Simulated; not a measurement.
KMnF$_{3}$ in space group I4/mcm (No. 140; K on 4b, Mn on 4c, F on 4a, F on 8h) at seven volumes, r²SCAN in a plane-wave PAW code, shape and atoms relaxed at each. One row is withheld.

```json
[
 {"V (Å³/atom)": "13.173", "P (GPa)": "7.75", "gap on the k-mesh (eV)": "3.42"},
 {"V (Å³/atom)": "13.608", "P (GPa)": "4.74", "gap on the k-mesh (eV)": "3.41"},
 {"V (Å³/atom)": "14.042", "P (GPa)": "2.19", "gap on the k-mesh (eV)": "3.40"},
 {"V (Å³/atom)": "14.476", "P (GPa)": "0.00", "gap on the k-mesh (eV)": "3.40"},
 {"V (Å³/atom)": "14.910", "P (GPa)": "?", "gap on the k-mesh (eV)": "?"},
 {"V (Å³/atom)": "15.345", "P (GPa)": "-3.42", "gap on the k-mesh (eV)": "3.40"},
 {"V (Å³/atom)": "15.779", "P (GPa)": "-4.80", "gap on the k-mesh (eV)": "3.41"}
]
```

Question: Fit the shown pressures and predict the withheld one.

Answer: P = (3/2)B₀(x^(7/2) − x^(5/2))[1 + (3/4)(B′ − 4)(x − 1)] with x = (V₀/V)^(2/3). Least squares on the six rows gives V₀ = 14.478 Å³/atom, B₀ = 66.9 GPa, B′ = 4.29. At V = 14.910, x = 0.9806 and P = -1.85 GPa. The run itself gave -1.85 GPa.

Question: Do the same for the gap.

Answer: A parabola in y = ln(V/V₀) gives E_g = 3.40 + (0.0)y + (2)y² eV; at y = 0.0294 that is 3.40 eV. The run gave 3.40 eV.

The first step of the workflow began from a Materials Project structure, measured or hypothetical; the Crystallography Open Database copy checked does not list it. COD files the formula under space group No. 221, so this cell is another polymorph or a model. Its standing as an ambient phase is unchecked. The cell was relaxed with r²SCAN under the symmetry of its start, as lowered by the spin order; whether a distortion lowers the energy is not shown. The final state is antiferromagnetic, chosen from 5 collinear starts compared on coarse meshes (ties went to the first, and starts can fall back to one state), not a proven ground state. Other orbital occupations within this spin state were not tried. No Hubbard U is applied.

Potentials: the later of the program's two PAW sets.
